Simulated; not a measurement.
CaBr₂:
```cif
data_Br4Ca2
_chemical_formula_sum 'Br4 Ca2'
_space_group_name_H-M_alt 'P 1'
_space_group_IT_number 1
_cell_length_a 6.70979
_cell_length_b 6.96723
_cell_length_c 4.38395
_cell_angle_alpha 90.000
_cell_angle_beta 90.000
_cell_angle_gamma 90.000
loop_
_space_group_symop_operation_xyz
  'x, y, z'
loop_
_atom_site_label
_atom_site_type_symbol
_atom_site_fract_x
_atom_site_fract_y
_atom_site_fract_z
_atom_site_occupancy
Br1 Br 0.27512 0.32938 0.00000 1
Br2 Br 0.72488 0.67062 0.00000 1
Br3 Br 0.77512 0.17062 0.50000 1
Br4 Br 0.22488 0.82938 0.50000 1
Ca1 Ca 0.00000 0.00000 0.00000 1
Ca2 Ca 0.50000 0.50000 0.50000 1
```

Relaxed with plane-wave PAW PBE. Indices refer to the conventional cell of Pnnm, a = 6.710 Å, b = 6.967 Å, c = 4.384 Å, α = 90.00°, β = 90.00°, γ = 90.00°.

Q: Simulate the powder diffraction pattern (Cu Kα, λ = 1.54184 Å; lines above 1 %) up to 2θ = 90°.

A: Simulated powder pattern, Cu Kα, λ = 1.54184 Å (kinematic, ideal powder, no thermal factors, no anomalous dispersion; the 30 strongest lines at most, above 1 %, up to 2θ = 90°):

```tsv
2θ (°)	d (Å)	I/Imax (%)	hkl
18.36	4.833	21	(110)
23.98	3.711	4.4	(011)
26.57	3.355	17	(200)
27.47	3.247	100	(111)
28.88	3.092	40	(120)
29.55	3.023	4.1	(210)
35.53	2.527	7.8	(121)
36.09	2.489	32	(211)
37.21	2.416	17	(220)
41.18	2.192	17	(002)
44.13	2.052	28	(031)
45.53	1.992	8.1	(301)
47.46	1.916	17	(311)
48.36	1.882	7.5	(320)
49.68	1.835	6.1	(202)
51.08	1.788	16	(122)
52.25	1.751	10	(231)
54.42	1.686	7.6	(140)
54.72	1.677	5.1	(400)
56.70	1.624	9.6	(222)
57.18	1.611	4.0	(330)
65.35	1.428	6.1	(322)+(103)
66.89	1.399	7.6	(113)
70.46	1.336	7.0	(142)
70.72	1.332	4.7	(402)
71.74	1.316	3.9	(213)
72.57	1.303	5.0	(151)
72.82	1.299	8.5	(431)
77.11	1.237	5.1	(033)
77.27	1.235	4.4	(251)
```

The workflow started from an entry of the Crystallography Open Database (COD). Its standing as an ambient phase is unchecked. Symmetry was held in the PBE relaxation; its stability against distortions is not shown here.

Potentials: the later of the program's two PAW sets.
